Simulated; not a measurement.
## HPbNO4: a bulk modulus from differences

The cell was found from a structure generator's guess, not taken from experiment.

Level of theory: DFT PBE, scalar-relativistic, plane waves, PAW. Cutoff 420 eV, Γ-centred 4×6×4 mesh (14-atom cell), Gaussian smearing of 0.02 eV, no spin polarisation.

```
CELL_PARAMETERS angstrom
6.43454 0.00000 0.00000
0.00000 4.11089 0.00000
-3.13838 0.00000 7.72453
ATOMIC_POSITIONS crystal
H 0.29356 0.09662 0.51195
H 0.70644 0.59662 0.48805
Pb 0.98504 0.60504 0.29264
Pb 0.01496 0.10504 0.70736
N 0.59230 0.36587 0.79290
N 0.40770 0.86587 0.20710
O 0.12824 0.09198 0.45672
O 0.41419 0.46190 0.80564
O 0.78042 0.46544 0.89401
O 0.58396 0.16262 0.67325
O 0.87176 0.59198 0.54328
O 0.58581 0.96190 0.19436
O 0.21958 0.96544 0.10599
O 0.41604 0.66262 0.32675
```

The cell was set to several volumes, with shape and atoms relaxed at each where symmetry leaves them free. Pressure is positive in compression, and energies count from the lowest row.

```tsv
row	V (Å³/atom)	P (GPa)	ΔE (meV/atom)	gap on mesh (eV)
1	12.843	3.08	14.2	3.03
2	13.281	2.03	7.3	3.11
3	13.719	?	?	?
4	14.157	0.53	0.7	3.25
5	14.595	-0.01	0.0	3.30
6	15.033	-0.43	0.6	3.35
7	15.470	-0.73	2.1	3.40
8	16.054	-0.90	5.0	3.44
```

Question: Find B = −V·ΔP/ΔV from rows 4 and 6 and from rows 1 and 2, and from the two its slope B′ and its value B0 at zero pressure.

Answer: Rows 4 and 6 give −(14.157 + 15.033)/2 × (-0.43 − (0.53))/(15.033 − 14.157) = 16.0 GPa at a mean pressure of 0.05 GPa. Rows 1 and 2 give −(12.843 + 13.281)/2 × (2.03 − (3.08))/(13.281 − 12.843) = 31.3 GPa at a mean pressure of 2.55 GPa. So B′ = (31.3 − 16.0)/(2.55 − (0.05)) = 6.12 and B0 = 16.0 − 6.12 × (0.05) = 15.7 GPa. A third-order Birch–Murnaghan fit to all the energies gives B0 = 14.7 GPa and B′ = 8.1.

Question: Estimate the pressure and energy of row 3.

Answer: From row 5, V0 = 14.595 × (1 + (-0.01)/15.7) = 14.586 Å³/atom. Murnaghan's form P = (B0/B′)·[(V0/V)^B′ − 1] gives (15.7/6.12) × [(14.586/13.719)^6.12 − 1] = 1.17 GPa; the computed pressure is 1.19 GPa, so the estimate is off by -0.02 GPa. The work of compression from row 4, with the mean of the two pressures, gives ΔE = 0.7 + (1.17 + 0.53)/2 × (14.157 − 13.719)/160.2 × 1000 = 3.0 meV/atom (1 eV/Å³ = 160.2 GPa); the computed value is 3.0 meV/atom.

Question: Fit the gap against pressure through the other rows and estimate it at the computed pressure of row 3.

Answer: Over the 7 rows the mean pressure is 0.5100 GPa and the mean gap is 3.269 eV. The sums of products of deviations are S_xx = 13.6 and S_xy = -1.352, so the slope is -1.352/13.6 = -0.09941 (r = -0.99, rms misfit 0.02 eV). At 1.19 GPa the line gives 3.269 + (-0.09941) × (1.19 − 0.5100) = 3.20 eV. The computed value is 3.19 eV, so the line is off by +0.01 eV, no more than the largest miss among the fitted rows (0.03 eV).

Weakly bound directions are ill-defined at this level, which has no dispersion term. These runs have no spin–orbit coupling, which can matter for Pb. Kohn–Sham gaps at this level usually fall short of measured ones. The missing spin–orbit coupling can work the other way here. All volumes keep the k mesh of the relaxed cell. A later test with randomly moved atoms came back to the same energy, though modes that don't fit the test's cell weren't probed.

Wall-clock times with 14 atoms in the input, where recorded: PBE single point, 4 s; PBE cell relaxation, 55 s; PBE fixed-volume relaxation (7 runs), 67 s to 2.9 min each. They ran on 5 threads of Intel Xeon Platinum 8375C (Ice Lake). Launch command: `dft run input.yaml --threads 5 --pin off --max-ram 17920MiB --backend cpu --events-out ev --progress --plain --runs-dir out`. This isn't a like-for-like benchmark. The hosts were shared with other jobs. The program was a development build.
